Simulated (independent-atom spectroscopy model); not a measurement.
Calculated thin-foil intensities (RBEB ionisation, xraylib yields and rates) for an ideal detector. Only a fixed set of main lines is modelled (Kα, Kβ; from Sc Lℓ, Lη, Lα, Lβ1-4,6,15, Lγ1-3; from Gd Mα and Mβ, which are rough), and Siegbahn partners within 80 eV are merged at their weighted mean. Lines under 0.5 % are left out. Conditions: 200 keV beam, spectrum up to 20 keV.

**Question.** Every element of the compound shows at least one peak. Which elements are present, and in what ratio?

```tsv
energy (keV)	relative intensity
0.525	100.0
0.811	1.5
0.929	24.3
0.949	6.2
1.022	1.2
1.773	81.0
1.834	25.5
4.633	0.92
5.228	23.2
5.722	10.2
5.723	1.5
5.829	2.3
6.090	3.8
6.604	1.7
6.894	0.91
7.387	2.2
8.041	23.2
8.391	47.4
8.724	0.57
8.905	3.1
9.525	3.2
9.612	0.53
9.672	21.2
9.819	4.0
9.960	8.4
11.285	4.0
11.646	1.8
```

In this model the signal per atom, relative to the largest, is 0.309 for the peak at 0.525, 0.600 for the peak at 0.929, 1.00 for the peak at 1.773, 0.574 for the peak at 5.228.

**Answer.** NdCuW₂O₈. Assignments: 0.525 O Kα1,2, 0.811 Cu Lℓ, 0.929 Cu Lα1,2, 0.949 Cu Lβ1, 1.022 Cu Lβ3,4, 1.773 W Mα1,2, 1.834 W Mβ, 4.633 Nd Lℓ, 5.228 Nd Lα1,2, 5.722 Nd Lβ1, 5.723 Nd Lβ4, 5.829 Nd Lβ3, 6.090 Nd Lβ2,15, 6.604 Nd Lγ1, 6.894 Nd Lγ2,3, 7.387 W Lℓ, 8.041 Cu Kα1,2, 8.391 W Lα1,2, 8.724 W Lη, 8.905 Cu Kβ1,3, 9.525 W Lβ4, 9.612 W Lβ6, 9.672 W Lβ1, 9.819 W Lβ3, 9.960 W Lβ2,15, 11.285 W Lγ1, 11.646 W Lγ2,3. Intensity over signal per atom gives O 100.0/0.309 ≈ 320, Cu 24.3/0.600 ≈ 40, W 81.0/1.00 ≈ 81, Nd 23.2/0.574 ≈ 40, in the ratio 8 : 1 : 2 : 1.
